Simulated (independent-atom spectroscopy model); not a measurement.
Model calculation of the refractive index n = 1 − δ + i β from Henke atomic scattering factors, independent atoms; the tables cover 30 eV to 30 keV.

The intended calculation: LiNi₂O₂F, density 5.284 g/cm³, photon energy 929.7 eV.

Problem. The run returned δ = 8.670e-05 and β = 5.404e-05. What was wrong with the input?

Solution. The density was typed ten times too small, and δ and β scale with it. The sound input gives δ = 8.670e-04 and β = 5.404e-04. The typed input was:

```yaml
formula: LiNi2O2F
density: 0.5284   # g/cm3
photon_energy: 929.7   # eV
```
